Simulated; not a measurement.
CsH, a known structure type with other elements, at an estimated volume

```
Cs H
1.0
     0.00000    3.00665    3.00665
     3.00665    0.00000    3.00665
     3.00665    3.00665    0.00000
Cs H
1 1
Direct
  0.00000 0.00000 0.00000
  0.50000 0.50000 0.50000
```

Method: PBE, no spin polarisation; PAW, plane waves to 420 eV, 7×7×7 Γ-centred mesh, fermi-dirac occupations (width 0.1 eV), atoms fixed.

Problem. How is the charge shared?

Solution. Bader charges in e: Cs +0.72, H -0.72. In the mean Cs gives up most and H takes most.

Problem. Metal or insulator? Give the gap.

Solution. The gap is 2.08 eV, direct at the points sampled. A semilocal functional usually gives too small a gap.

Problem. What do density and ELF say about some of the short contacts?

Solution. Cs–H at 3.01 Å: least valence density 0.09 e/Å³ and ELF 0.13 there, a closed-shell (ionic or weak) contact. These are pseudo-fields; inside the PAW spheres they differ from the all-electron ones.

Problem. What is the formation energy?

Solution. -0.12 eV an atom against the elements' usual phases (free molecules for gases, crystals otherwise, with no correction for O₂ or N₂), so it is bound against them; other compounds may still compete. Relaxing would lower it.

Problem. Are the atoms at rest?

Solution. The forces vanish by the symmetry of the sites.

Origin: a known structure type with other elements, at an estimated volume, so it need not be a known compound. Caveats: the mesh misses a band edge that the path finds.

Run time: the run behind this (2 atoms in its input) took 11 s of wall time on one thread (processor not recorded). The program was a development build.
